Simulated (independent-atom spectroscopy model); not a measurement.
X-ray reflectivity of BN / InP

Model calculation of the specular X-ray reflectivity by Parratt recursion with Névot-Croce roughness and Henke factors; no beam divergence or background; θ is the grazing angle of incidence, not 2θ. Photon energy 6930.3 eV; layers from the top.

```
layer  density (g/cm³)  thickness (nm)  roughness of its top (nm)
   BN             1.79            47.1                       0.61
  InP             4.81       substrate                       0.73
```

(θ (°), log₁₀ R): (0.070, 0.00), (0.090, 0.00), (0.110, 0.00), (0.130, 0.00), (0.150, 0.00), (0.170, 0.00), (0.190, 0.00), (0.210, -0.01), (0.230, -0.03), (0.250, -0.10), (0.270, -0.08), (0.290, -0.26), (0.310, -0.20), (0.330, -0.25), (0.350, -0.67), (0.370, -0.97), (0.390, -0.92), (0.410, -1.11), (0.430, -1.64), (0.450, -2.09), (0.470, -1.67), (0.490, -1.58), (0.510, -1.81), (0.530, -2.46), (0.550, -2.66), (0.570, -2.13), (0.590, -2.03), (0.610, -2.26), (0.630, -2.92), (0.650, -3.16), (0.670, -2.54), (0.690, -2.40), (0.710, -2.58), (0.730, -3.17), (0.750, -3.71), (0.770, -2.94), (0.790, -2.72), (0.810, -2.83), (0.830, -3.32), (0.850, -4.26), (0.870, -3.36), (0.890, -3.04), (0.910, -3.07), (0.930, -3.43), (0.950, -4.45), (0.970, -3.84), (0.990, -3.36), (1.010, -3.29), (1.030, -3.54), (1.050, -4.32)

The reflectivity stays below one half from 0.35° on. Away from its ends the grid shows 8 minima deeper than 0.02 in log₁₀ R, and log₁₀ R is -4.3 at 1.05°.
